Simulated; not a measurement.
## Pa3Te

The computed numbers are results of PBEsol, scalar-relativistic (collinear spin) in a plane-wave PAW code at 420 eV, 8×8×8 k-mesh, Gaussian smearing of 0.05 eV; PAW files: the program's generated set soft_2.

```yaml
crystal:
  lattice:
    - [4.51280, 0.00000, 0.00000]
    - [0.00000, 4.51280, 0.00000]
    - [0.00000, 0.00000, 4.51280]
  atoms:
    - { symbol: Pa, position: [0.00000, 0.50000, 0.50000] }
    - { symbol: Pa, position: [0.50000, 0.00000, 0.50000] }
    - { symbol: Pa, position: [0.50000, 0.50000, 0.00000] }
    - { symbol: Te, position: [0.00000, 0.00000, 0.00000] }
```

The chain of runs began from a structure of the Materials Project database, expanded in volume; all values here are this work's own. Such entries can be computed or ordered models and not known phases.

Magnetic state: non-magnetic, site spin moments none.

Cell and atoms are those of this level's equilibrium.

The cell has space group Pm-3m (read at 0.01 Å). In it the stress is 0.01, 0.01, 0.01, 0.00, 0.00, 0.00 GPa and the largest force component 0.000 eV/Å. Each change below starts from this cell, without further relaxation. Stress is in GPa, positive in compression, in the order xx, yy, zz, yz, xz, xy; energies are counted from the cell above and are free energies with the smearing's entropy, which match forces and stress in a metal.

Q: What happens when atom 4 (Te) is moved by 0.02 Å along x?

A: The energy changes by 2.1 meV per cell, and the force on it along the shift is -0.210 eV/Å (−F/u = 10.52 eV/Å²). Stress: 0.03, 0.03, 0.03, 0.00, 0.00, 0.00.
| atom | Fx (eV/Å) | Fy | Fz |
| --- | --- | --- | --- |
| Pa1 | 0.015 | 0.000 | 0.000 |
| Pa2 | 0.098 | 0.000 | 0.000 |
| Pa3 | 0.098 | 0.000 | 0.000 |
| Te4 | -0.210 | 0.000 | 0.000 |
In a harmonic crystal the energy would rise by −½F·u = ½ × 10.52 × 0.02² eV = 2.1 meV, which matches.

Q: A single strain component, atoms carried along, gave the stress 0.06, 0.06, -0.02, 0.00, 0.00, 1.13. Which component, and about how large?

A: An engineering strain of -1 % in xy; the energy changes by 3.2 meV per cell.

Spin–orbit coupling, which matters for such heavy elements, is left out. The starting moments died out; a magnetic state reached from other starts isn't excluded.

Time and hardware: 3 timed runs behind this (inputs of 4 atoms) took 28 to 45 s of wall time each, on 4 threads (processor not recorded). The program was a development build.
